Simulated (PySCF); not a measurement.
**What different calculations give for Cu2 (SMILES [Cu][Cu])**

**Molecular properties.** Dipole moment: 0.00 D (CAM-B3LYP/def2-TZVPD, PySCF) [1]. Dipole moment: 0.00 D (M06-2X/def2-TZVPD, PySCF) [2]. Dipole moment: 0.00 D (PBE/def2-TZVPD, PySCF) [1]. Dipole moment: 0.00 D (PBE/def2-TZVPD, PySCF) [2]. Dipole moment: 0.00 D (ωB97X/def2-TZVPD, PySCF) [2]. Highest occupied level: -6.84 eV (CAM-B3LYP/def2-TZVPD, PySCF) [1]. Highest occupied level: -6.27 eV (M06-2X/def2-TZVPD, PySCF) [2]. Highest occupied level: -4.85 eV (PBE/def2-TZVPD, PySCF) [1]. Highest occupied level: -4.83 eV (PBE/def2-TZVPD, PySCF) [2]. Highest occupied level: -7.72 eV (ωB97X/def2-TZVPD, PySCF) [2]. Mean static polarisability: 76.9 bohr³ (CAM-B3LYP/def2-TZVPD, PySCF) [1]. Mean static polarisability: 81.0 bohr³ (M06-2X/def2-TZVPD, PySCF) [2]. Mean static polarisability: 73.3 bohr³ (PBE/def2-TZVPD, PySCF) [2]. Mean static polarisability: 75.1 bohr³ (PBE/def2-TZVPD, PySCF) [1]. Mean static polarisability: 77.1 bohr³ (ωB97X/def2-TZVPD, PySCF) [2]. Orbital gap: 5.40 eV (CAM-B3LYP/def2-TZVPD, PySCF) [1]. Orbital gap: 4.61 eV (M06-2X/def2-TZVPD, PySCF) [2]. Orbital gap: 1.77 eV (PBE/def2-TZVPD, PySCF) [1]. Orbital gap: 1.80 eV (PBE/def2-TZVPD, PySCF) [2]. Orbital gap: 7.22 eV (ωB97X/def2-TZVPD, PySCF) [2].

[1] gas phase, geometry B3LYP-D3(BJ)/def2-TZVP. [2] gas phase, geometry r2SCAN-D4/def2-TZVP.

Read each number with its level of theory.
